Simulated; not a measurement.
Values for one crystal, relaxed and computed with DFT-r²SCAN with PAW potentials; other levels are named.

```yaml
volume_per_atom: 35.21 Å³
electronic_character: no gap, with almost no states at the Fermi level (zero-gap or semimetallic)
Density of states at the Fermi level: 0.00 states/eV per atom (mean over ±0.08 eV)
Pressure derivative B′: 4.8
Formation energy from the elements (no fitted shifts): -0.24 eV/atom
Gap with spin–orbit coupling: none (metallic)
Bulk modulus (Birch–Murnaghan fit): 43.3 GPa
```

### Question
Which compound is it?
A. ZrCu2P2, P-3m1 (Zr on 1a, Cu on 2d, P on 2d)
B. InSb, P6_3mc (In on 2b, Sb on 2b, In on 2a, Sb on 2a)
C. TiSb, NiAs type
D. V3Ge, Fm-3m (Ge on 4a, V on 4b, V on 8c)

### Answer
B, InSb, P6_3mc (In on 2b, Sb on 2b, In on 2a, Sb on 2a)

The start of the workflow was typed in or built on a structure type; neither database checked (COD, Materials Project) lists it. It is not the phase usual at ambient conditions (space group No. 216). The cell was relaxed with r²SCAN under the symmetry of its start; whether a distortion lowers the energy is not shown. The references are the lowest solids computed at this level, not always the standard phases. Scalar-relativistic: spin–orbit coupling is off unless named, which matters more the heavier the elements.

Potentials: the later of the program's two PAW sets.
